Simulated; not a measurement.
**AcAs in the WC-type structure**

The computed numbers are results of r²SCAN, scalar-relativistic (no spin polarisation) in a plane-wave PAW code at 600 eV, 10×10×8 k-mesh, Gaussian smearing of 0.05 eV; PAW files: the program's generated set soft_2.

```
CELL_PARAMETERS angstrom
4.38405 0.00000 0.00000
-2.19203 3.79670 0.00000
0.00000 0.00000 4.01946
ATOMIC_POSITIONS crystal
Ac 0.00000 0.00000 0.00000
As 0.66667 0.33333 0.50000
```

The cell came from substitution into a structure type; whether the compound takes it is for experiment to say.

The cell is relaxed to zero pressure at this level.

The cell has space group P-6m2 (read at 0.01 Å). In it the stress is -0.01, -0.01, 0.01, 0.00, 0.00, 0.00 GPa and the largest force component 0.000 eV/Å. Each change below starts from this cell, without further relaxation. Stress is in GPa, positive in compression, in the order xx, yy, zz, yz, xz, xy; energies are counted from the cell above.

Question: One atom was moved along a Cartesian axis, and these forces appeared. Which atom, and about how far?
```
atom  Fx (eV/Å)      Fy     Fz
 Ac1      0.000  -0.327  0.000
 As2      0.000   0.327  0.000
```

Answer: Atom 1 (Ac) is moved by 0.12 Å along y; the energy changes by 20.2 meV per cell. Moving the other atom the opposite way is the same thing.

Question: What stress follows from an engineering strain of 1 % in xz, atoms carried along?

Answer: 0.00, 0.00, 0.02, 0.00, -0.12, 0.00 GPa; the energy changes by 0.2 meV per cell.
The change of the stress over the strain gives a clamped-atom stiffness of about 11.6 GPa for this component.

Question: All atoms and the cell are disturbed at random:
```xyz
2
Lattice="4.4046 -0.0136 -0.0201 -2.2141 3.8735 0.0590 -0.0184 0.0518 3.9510" Properties=species:S:1:pos:R:3 pbc="T T T"
Ac    0.0535   -0.0314    0.0036
As    2.1357    1.3394    1.9782
```
Give the energy change, the stress and the forces.

Answer: 38.6 meV per cell; stress -1.05, -1.07, 2.47, -0.31, -0.10, 0.81 GPa.
| atom | Fx (eV/Å) | Fy | Fz |
| --- | --- | --- | --- |
| Ac1 | -0.314 | 0.152 | -0.009 |
| As2 | 0.313 | -0.152 | 0.009 |

Spin–orbit coupling, which matters for such heavy elements, is left out.

Cost: 4 timed runs behind this (r2SCAN single point; inputs of 2 atoms) took 42 to 80 s of wall time each, on 2 threads of Arm Neoverse V2. Launch command: `dft run input.yaml --threads 2 --pin off --max-ram 3072MiB --backend cpu --events-out ev --progress --plain --runs-dir out`. The hosts were shared, so the times are rough. The program was a development build.
